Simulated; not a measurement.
A starting guess for Zr$_{2}$C:

```xyz
6
Lattice="4.5481 0.0000 0.0000 0.0000 4.5481 0.0000 0.0000 0.0000 6.9397" Properties=species:S:1:pos:R:3 pbc="T T T"
Zr     0.0000     0.0000     0.0000
Zr     2.2740     2.2740     0.0000
Zr     2.2740     0.0000     1.8737
Zr     0.0000     2.2740     5.0660
C      2.2740     0.0000     4.8578
C      0.0000     2.2740     2.0819
```

### Question
What pressure and largest force component does PBE in a plane-wave PAW code find here?

### Answer
-13.2 GPa and 4.80 eV/Å.

### Question
Cell and atoms are relaxed under the start's symmetry. What changes?

### Answer
The volume shrinks by 35.4 % and the energy changes by -1699 meV/atom; space group P4/nmm. Structure at the end of this first relaxation, on a coarse k-mesh:
```xyz
6
Lattice="3.6453 0.0000 0.0000 0.0000 3.6453 0.0000 0.0000 0.0000 6.9831" Properties=species:S:1:pos:R:3 pbc="T T T"
Zr     0.0000     0.0000     0.0000
Zr     1.8227     1.8227     0.0000
Zr     1.8227     0.0000     2.5850
Zr     0.0000     1.8227     4.3982
C      1.8227     0.0000     5.0858
C      0.0000     1.8227     1.8973
```

A made-up cell: these elements were put on the sites of a structure type; neither database checked (COD, Materials Project) lists it. Whether it is the stable phase at ambient conditions was not checked. The cell was relaxed with PBE under the symmetry of its start; its stability against distortions is not shown here. No spin polarisation was allowed.

Potentials: the later of the program's two PAW sets.
